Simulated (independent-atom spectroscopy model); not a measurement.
## Na₆Ge₂Se₇: X-ray fluorescence

Material: Na₆Ge₂Se₇, density 3.512 g/cm³ (from a DFT-relaxed cell). Simulated primary fluorescence of a thick homogeneous sample (Sherman equation, xraylib cascade cross sections); no secondary enhancement or detector response. Only a fixed set of main lines is modelled (Kα, Kβ; from Sc Lℓ, Lη, Lα, Lβ1-4,6,15, Lγ1-3; from Gd Mα and Mβ, which are rough), and Siegbahn partners within 80 eV are merged at their weighted mean. Lines under 1 keV or 0.3 % are left out.

Input settings:

```yaml
task: "xrf"
elements: ["Na", "Ge", "Se"]
counts: [6, 2, 7]
density: 3.512   # g/cm^3
photon_energy: 22.163   # keV
incidence_angle: 45   # deg
take_off_angle: 45   # deg
```

Conditions: 22.163 keV photons, incidence 45°, take-off 45° from the surface.

```
energy (keV)  assignment  relative intensity  depth (μm)
       9.876    Ge Kα1,2                26.4          29
      10.980    Ge Kβ1,3                 4.4          34
      11.208    Se Kα1,2               100.0          23
      12.494    Se Kβ1,3                17.9          28
      12.652      Se Kβ2                 1.0          28
```

The depth is the 1/e sampling depth of each line in this geometry.

Q: How do the shares of the listed intensity compare with the atomic fractions?

A: Se: 79.4 % of the intensity, 46.7 % of the atoms; Ge: 20.6 % of the intensity, 13.3 % of the atoms. Excitation, fluorescence yield and absorption in the matrix differ from line to line. No peak is listed for Na (not excited, outside the range or under the cut).
